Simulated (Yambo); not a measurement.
Yambo run on ZnO (zinc blende, space group F-43m, No. 216). The wavefunctions are LDA (Quantum ESPRESSO, PseudoDojo norm-conserving, 84 Ry, without SOC) ones on a 6×6×6 mesh (13 occupied bands); a = 3.172 Å, b = 3.172 Å, c = 3.172 Å, α = 60.00°, β = 60.00°, γ = 60.00°.

Yambo input:

```
rim_cut
HF_and_locXC
RandQpts= 5000000
RandGvec= 1 Ry
EXXRLvcs= 84 Ry
VXCRLvcs= 336 Ry
% QPkrange
 1 | 1 | 13 | 14 |
%
```

k points by index: 1 = Γ.

Table of the .hf output:

```
#    K-point    Band    Eo [eV]    Ehf [eV]    Vxc [eV]    Vnlxc [eV]
#
    1    13    0.000000    -5.943891    -25.14614    -31.09003
    1    14    0.766164    4.857150    -13.44408    -9.353095
```
Exchange alone, without screening.

Geometry relaxed with LDA.

This is not the ordinary phase of the substance.
